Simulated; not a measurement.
YSi2 in space group P6/mmm (No. 191; Y on 1a, Si on 2d) at seven volumes, plane-wave PAW r²SCAN, shape and atoms relaxed at each. One row is withheld.

| V (Å³/atom) | P (GPa) |
|---|---|
| 17.411 | ? |
| 17.985 | 6.16 |
| 18.559 | 2.87 |
| 19.133 | -0.01 |
| 19.707 | -2.52 |
| 20.281 | -4.67 |
| 20.855 | -6.45 |

Problem. Fit the shown pressures and predict the withheld one.

Solution. P = (3/2)B₀(x^(7/2) − x^(5/2))[1 + (3/4)(B′ − 4)(x − 1)] with x = (V₀/V)^(2/3). Least squares on the six rows gives V₀ = 19.127 Å³/atom, B₀ = 88.8 GPa, B′ = 3.95. At V = 17.411, x = 1.0647 and P = 10.05 GPa. The run itself gave 10.04 GPa.

Its axis ratio c/a = 0.98 departs by over 6 % from that of the usual cell of this phase. The real hexagonal yttrium disilicide has vacancies on its silicon sites, while the cell here is an idealised one with all of them filled, so the difference can't be put down to the functional alone. The r²SCAN relaxation kept the symmetry of its start; its stability against distortions is not shown here. The run is not spin-polarised.

Potentials: the later of the program's two PAW sets.
